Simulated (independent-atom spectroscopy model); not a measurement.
**Electron backscattering and penetration of YMn₂S₄**

Material: YMn₂S₄, density 3.566 g/cm³ (from a DFT-relaxed cell). Monte Carlo simulation with 6000 electron tracks, free-atom Dirac elastic cross sections and the Joy-Luo stopping power; no straggling, secondaries or channelling.

Input settings:

```yaml
task: "sem"
elements: ["Y", "Mn", "S"]
counts: [1, 2, 4]
density: 3.566   # g/cm^3
beam_energy: [5, 20, 50]   # keV
tilt: 45   # deg
```

Beam tilt 45° from the normal.

| beam (keV) | backscatter coefficient | mean exit energy / beam energy | depth holding 99 % of tracks (nm) | median deposition depth (nm) | radius holding 90 % of exits (nm) |
| --- | --- | --- | --- | --- | --- |
| 5 | 0.37 | 0.71 | 240 | 68 | 150 |
| 20 | 0.38 | 0.72 | 2400 | 680 | 1500 |
| 50 | 0.39 | 0.73 | 11000 | 3300 | 7200 |

Run: 2.4 s of CPU time on 1 thread of Intel(R) Xeon(R) Processor @ 2.60GHz (shared host), peak memory 0.87 GiB.
